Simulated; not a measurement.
Cu3Au (Cu3Au type)

```
Cu3Au
1.0
    3.73477     0.00000     0.00000
    0.00000     3.73477     0.00000
    0.00000     0.00000     3.73477
Cu Au
3 1
Direct
  0.00000   0.50000   0.50000
  0.50000   0.50000   0.00000
  0.50000   0.00000   0.50000
  0.00000   0.00000   0.00000
```

Scan: atom 1 (Cu, nearest neighbour Cu at 2.641 Å; its periodic images, 3.7 Å or more away, move with it) is displaced along Cartesian [110], direction (0.707, 0.707, 0.000) in Cartesian axes, by s. The other atoms stay.

These are r2SCAN (plane waves to 500 eV, PAW, scalar-relativistic) values and carry that method's errors. k mesh 10×10×10 (Γ-centred), Fermi-Dirac smearing 0.05 eV. Energies are smeared free energies. Stress and pressure are positive under compression. With partly filled bands, energies and forces of such displacements shift with the k mesh and the smearing. F∥ is the force on the atom along that direction. F⊥ is the part of the force across the line. On this mesh the relaxed cell isn't quite at rest: it carries a pressure of -0.2 GPa (compression positive) at the zero of the scan. Cu3Au is run without spin polarisation. Cu3Au was relaxed with its symmetry unable to fall. Spin-orbit coupling is left out, though Au is heavy. The zero of ΔE is the undisplaced structure.

```tsv
s (Å)	ΔE (meV/cell)	F∥ (eV/Å)	P (GPa)	|F⊥| (eV/Å)
-0.260	192	1.537	2.3	0.438
-0.208	121	1.192	1.4	0.347
-0.156	67	0.873	0.7	0.259
-0.104	30	0.573	0.2	0.171
-0.052	7	0.284	-0.1	0.085
0.000	0	0.000	-0.2	0.000
0.052	7	-0.284	-0.1	0.085
0.104	30	-0.573	0.2	0.171
0.156	67	-0.873	0.7	0.259
0.208	121	-1.192	1.4	0.347
0.260	192	-1.537	2.3	0.438
```

Summary:

| Item | Result |
|---|---|
| Energy at s = 0.260 Å | 192 meV/cell |
| Force along the line at s = -0.260 Å | 1.54 eV/Å |
| Symmetry of the curve | even: the same for both signs |
| Shape of the curve | a single well with its minimum at or next to zero displacement |
| Force constant k = d²E/ds² at s = 0 (finite differences) | 5.44 eV/Å² |
| Harmonic estimate at the end of the scan | ½ks² = 184 meV/cell against the computed 192 meV/cell, so the well is close to harmonic there |

(A displaced cell: forces are minus the slopes of the energy, force constants its curvatures, and phonons follow from these.)
